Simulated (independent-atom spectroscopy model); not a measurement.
**NdCoGe: electron-excited X-ray lines**

Material: NdCoGe, density 7.876 g/cm³ (from a cell in the Crystallography Open Database). Calculated thin-foil intensities (RBEB ionisation, xraylib yields and rates) for an ideal detector. Only a fixed set of main lines is modelled (Kα, Kβ; from Sc Lℓ, Lη, Lα, Lβ1-4,6,15, Lγ1-3; from Gd Mα and Mβ, which are rough), and Siegbahn partners within 80 eV are merged at their weighted mean. Lines under 0.5 % are left out.

Conditions: 200 keV beam, spectrum up to 20 keV.

Peaks as energy (keV) (assignment, relative intensity): 0.678 (Co Lℓ, 7.2), 0.693 (Co Lη, 1.9), 0.776 (Co Lα1,2, 82.4), 0.791 (Co Lβ1, 23.6), 0.866 (Co Lβ3,4, 4.6), 1.037 (Ge Lℓ, 4.9), 1.068 (Ge Lη, 1.9), 1.188 (Ge Lα1,2, 100.0), 1.219 (Ge Lβ1, 42.3), 1.291 (Ge Lβ3,4, 5.5), 4.633 (Nd Lℓ, 3.8), 5.146 (Nd Lη, 1.1), 5.228 (Nd Lα1,2, 94.9), 5.722 (Nd Lβ1, 41.6), 5.723 (Nd Lβ4, 6.3), 5.829 (Nd Lβ3, 9.4), 5.893 (Nd Lβ6, 0.87), 6.090 (Nd Lβ2,15, 15.6), 6.604 (Nd Lγ1, 7.0), 6.894 (Nd Lγ2,3, 3.7), 6.925 (Co Kα1,2, 99.2), 7.649 (Co Kβ1,3, 13.4), 9.876 (Ge Kα1,2, 84.0), 10.980 (Ge Kβ1,3, 12.0).

Task: How do the shares of the listed intensity compare with the atomic fractions?

Result: Ge: 37.6 % of the intensity, 33.3 % of the atoms; Co: 34.8 % of the intensity, 33.3 % of the atoms; Nd: 27.6 % of the intensity, 33.3 % of the atoms. Ionisation cross sections and fluorescence yields differ from line to line.
